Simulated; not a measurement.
**CaSiAu: distorted cells**

All numbers below come from an electronic-structure code, DFT PBE, scalar-relativistic, plane waves, PAW.

Plane waves to 420 eV, a k mesh through Γ of 12×12×10 on the computed 3-atom cell and Gaussian smearing (0.10 eV); no spin polarisation.

Reference cell:

```yaml
crystal:
  lattice:
    - [4.32759, 0.00000, 0.00000]
    - [-2.16380, 3.74781, 0.00000]
    - [0.00000, 0.00000, 3.94250]
  atoms:
    - { symbol: Ca, position: [0.33333, 0.66667, 0.00000] }
    - { symbol: Si, position: [0.00000, 0.00000, 0.50000] }
    - { symbol: Au, position: [0.66667, 0.33333, 0.50000] }
```

Each variant moves atoms of this cell by the vectors given, if any (Å), and then applies a symmetric strain (tensor components, Cartesian axes). The reference cell isn't relaxed at this level. Energies are per atom at zero smearing, counted from the lowest variant. Pressure is positive in compression.

1. strain (xx yy zz yz xz xy, %) -0.41 -0.41 -3.41 0.00 0.00 0.00; moves: Ca1 (0.000, 0.000, 0.084); Si2 (0.000, 0.000, -0.034); Au3 (0.000, 0.000, -0.050)
2. strain (xx yy zz yz xz xy, %) -0.12 -0.12 1.38 0.00 0.00 0.00; moves: Ca1 (0.000, 0.000, 0.038); Si2 (0.000, 0.000, 0.047); Au3 (0.000, 0.000, -0.085)
3. strain (xx yy zz yz xz xy, %) -0.43 -0.43 -3.43 0.00 0.00 0.00
4. strain (xx yy zz yz xz xy, %) 4.12 4.12 2.62 0.00 0.00 0.00

| result | ΔE (meV/atom) | P (GPa) | largest force (eV/Å) |
| --- | --- | --- | --- |
| A | 3.3 | 4.06 | 0.00 |
| B | 32.1 | -5.64 | 0.00 |
| C | 14.7 | 4.34 | 0.56 |
| D | 0.0 | 0.86 | 0.41 |

Question: Which variant gave which result?

Answer: A is 3, B is 4, C is 1, D is 2.

Spin–orbit coupling is left out, which can shift energies with elements as heavy as these.

Run times: 4 timed runs behind this (PBE single point; inputs of 3 atoms) took 22 to 42 s of wall time each, on one thread (processor not recorded). Launch command: `dft run input.yaml --threads 1 --pin off --max-ram 1331MiB --backend cpu --events-out ev --progress --plain --runs-dir out`. The program was a development build.
